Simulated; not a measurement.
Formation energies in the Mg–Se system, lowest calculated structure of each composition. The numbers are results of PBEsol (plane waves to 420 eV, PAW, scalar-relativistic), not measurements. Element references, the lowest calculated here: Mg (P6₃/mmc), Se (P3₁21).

```
phase  x(Se)  space group  E_f (eV/atom)  above hull (eV/atom)
-----  -----  -----------  -------------  --------------------
Mg     0.000      P6₃/mmc           0.00                  0.00
MgSe   0.500        Fm-3m          -1.26                  0.00
MgSe2  0.667         Ibam          -0.66                  0.18
Se     1.000        P3₁21           0.00                  0.00
```

For MgSe2 a lower structure may exist, so the energies are upper bounds and are not judged. On the hull: MgSe.

Hull of the energies calculated here, no anion corrections, zero temperature, no zero-point energy; an uncalculated phase could lie lower. Values are rounded to 0.01 eV/atom. Not shown to be the ambient phase of their composition (a lower form may be missing, and a cell relaxed within its start's symmetry can be a saddle point): MgSe2 (Ibam). The compounds carry no spin polarisation.
